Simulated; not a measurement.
This guess for Co4Ru is about to be relaxed.

```xyz
5
Lattice="2.0606 -3.2642 0.0000 2.0606 3.2642 0.0000 0.0000 0.0000 4.5632" Properties=species:S:1:pos:R:3 pbc="T T T"
Co    1.0303    1.6321    0.0000
Co    1.0303   -1.6321    0.0000
Co    0.9977    0.0000    0.0000
Co    3.1236    0.0000    0.0000
Ru    2.0606    0.0000    2.2816
```

The calculation used DFT PBE, scalar-relativistic, plane waves, PAW. Cutoff 420 eV, Gaussian smearing, Γ-centred meshes. Cell and atoms relax first on a coarse mesh and then on a finer one. In between, the cell is made exact in the group found at 0.06 Å. In metals the finer mesh still leaves noise of several meV/atom or more. The steps can't lower the symmetry of their start, moments included. Collinear spin, starting moments -3 3 3 3 0 μB in the order of the atoms.

A guess keeps its type if space group and coordination stay and the shape of the cell changes little (axis ratios within about 15 %, angles within 6°); the volume may change.

Question: Will the relaxed cell still be of the starting type?

Answer: It doesn't keep its type. The symmetry goes from Cmmm (No. 65) to P2/m (No. 10). The volume per atom grows by 10.4 %, from 12.3 to 13.6 Å³. The shortest distance goes from 1.63 Å (Co–Co) to 2.24 Å (Co–Co). Counting neighbours within 15 % of an atom's shortest distance, the start has Co 2, Ru 4 and the end Co 6/8, Ru 10. In detail, at the end Co on a site of symmetry 2/m has 4 Co at 2.40–2.47 Å and 4 Ru at 2.51 Å; Co on a second site of symmetry 2/m has 6 Co at 2.45–2.47 Å; Ru is surrounded by 2 Ru at 2.47 Å and 8 Co at 2.51–2.52 Å; 1 more site not described.

```
Co Ru
1.0
     4.37518    0.00000    0.00000
     0.00000    2.47470    0.00000
    -1.71680    0.00000    6.26009
Co Ru
4 1
Cartesian
  1.3292 0.0000 3.1300
  2.1876 0.0000 0.0000
  0.0111 0.0000 1.1192
  2.6473 0.0000 5.1409
  -0.8584 1.2374 3.1300
```

The last run used collinear spin, a 10×16×6 mesh (in the run's order of axes) for its 5-atom cell and Gaussian smearing of 0.10 eV. Another magnetic order may lie lower. Symmetry constrained the relaxation, so the result can be a saddle point.

In counts of neighbours, a slash parts the counts of unlike sites.

Wall time of the runs with 5 atoms in the input, where recorded: PBE single point, 17 s; PBE cell relaxation (3 runs), 26 s to 12 min each. They ran on 4 threads of Arm Neoverse V2. Launch command: `dft run input.yaml --threads 4 --pin off --max-ram 8192MiB --backend cpu --events-out ev --progress --plain --runs-dir out`. Each time covers all that its run computed. The hosts were shared with other jobs. The program was a development build.
